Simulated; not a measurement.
**Polymorphs and borrowed structures of NaLaF4**

NaLaF4 was placed in 7 structures, borrowed from other compounds or built from prototypes, and relaxed with PBEsol and then r2SCAN+rVV10, symmetry kept. Energies are static, from a final single point; gaps are the least over its mesh and special points. All cells are spin-unpolarised, without nuclear motion, and some may be hypothetical.

```tsv
start	ends in	volume (Å³/atom)	energy, r2SCAN+rVV10 (meV/atom)	gap, r2SCAN+rVV10 (eV)	shaken (PBEsol)
RbAlF4 type (No. 123)	P4/mmm	26.13	517	4.17	falls 419 meV
InPS4 type (No. 82)	I-4	14.41	235	6.54	falls 88 meV
CaPbI4 type (No. 12)	R-3m	15.28	67	6.77	returns (6 atoms)
NdInCu4 type (No. 216)	F-43m	12.03	1356	2.19	falls 1211 meV
BPO4 type (No. 82)	I-4	14.41	235	6.54	falls 88 meV
NaHoF4 type (No. 123)	P4/mmm	14.73	0	7.37	returns (6 atoms)
AlSbO4 type (No. 65)	Cmmm	16.71	140	6.61	falls 113 meV
```
Energies count from the lowest cell; the last column tells what a randomly displaced small cell does when relaxed without symmetry, which tests only the distortions that fit it.

Of the symmetric cells the lowest is the one started from NaHoF4 type (No. 123), which ends in P4/mmm (No. 123), 67 meV an atom below the next (CaPbI4 type (No. 12)). With PBEsol some shaken cells land within 15 meV an atom of the lowest symmetric one. Other structures, not tried here, could lie lower.

The start from BPO4 type (No. 82) relaxes into the same structure as InPS4 type (No. 82). The falls are PBEsol's, in meV an atom on the shaken cell's own mesh; a cell that falls isn't a minimum, and its place in the table may change once it distorts.

The cells in order of energy (the first three):
- NaHoF4 type (No. 123): P4/mmm, 14.73 Å³ an atom. Around Na lie 8 F at 2.45 Å; around La lie 8 F at 2.41 Å; around F lie 2 La at 2.41 Å and 2 Na at 2.45 Å.
- CaPbI4 type (No. 12): R-3m, 15.28 Å³ an atom. Na has 8 F at 2.46–2.53 Å; La has 8 F at 2.26–2.47 Å; F has 1 Na at 2.46 Å and 3 La at 2.47 Å; F has 1 La at 2.26 Å and 3 Na at 2.53 Å.
- AlSbO4 type (No. 65): Cmmm, 16.71 Å³ an atom. Na has 6 F at 2.18–2.38 Å; La has 6 F at 2.27–2.37 Å; F has 1 La at 2.27 Å and 2 Na at 2.38 Å; F has 1 Na at 2.18 Å and 2 La at 2.37 Å.

The lowest symmetric cell:
```
CELL_PARAMETERS angstrom
4.00061 0.00000 0.00000
0.00000 4.00061 0.00000
0.00000 0.00000 5.52357
ATOMIC_POSITIONS crystal
Na 0.00000 0.00000 0.00000
La 0.50000 0.50000 0.50000
F 0.50000 0.00000 0.74465
F 0.00000 0.50000 0.25535
F 0.50000 0.00000 0.25535
F 0.00000 0.50000 0.74465
```

Spin-orbit coupling is left out.

Wall-clock times with 6 atoms in the input: r2SCAN+rVV10 single point (7 runs), 9 to 44 s each; r2SCAN+rVV10 relaxation (7 runs), 20 s to 1.8 min each; PBEsol relaxation (14 runs), 13 s to 4.2 min each. They ran on 2 threads of various AMD EPYC and Arm Neoverse processors. Launch command: `dft run input.yaml --threads 2 --pin off --max-ram 2211MiB --backend cpu --events-out ev --progress --plain --runs-dir out`. The times give a sense of scale, and aren't a controlled comparison. The hosts were shared with other jobs. The program was a development build.
